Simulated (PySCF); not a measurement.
**What different calculations give for C5H4O2 (SMILES C=C=C1OC=CO1)**

| quantity | value | level | conditions |
|---|---|---|---|
| dipole moment | 1.63 D | PBE/def2-TZVP, PySCF | [1] |
| dipole moment | 1.66 D | r2SCAN/def2-TZVP, PySCF | [1] |
| highest occupied level | -4.47 eV | PBE/def2-TZVP, PySCF | [1] |
| highest occupied level | -4.64 eV | r2SCAN/def2-TZVP, PySCF | [1] |
| mean static polarisability | 69.8 bohr³ | PBE/def2-TZVP, PySCF | [1] |
| mean static polarisability | 68.7 bohr³ | r2SCAN/def2-TZVP, PySCF | [1] |
| orbital gap | 2.96 eV | PBE/def2-TZVP, PySCF | [1] |
| orbital gap | 3.35 eV | r2SCAN/def2-TZVP, PySCF | [1] |

[1] gas phase, geometry TPSSh-D3(BJ)/def2-SVP.

Read each number with its level of theory.
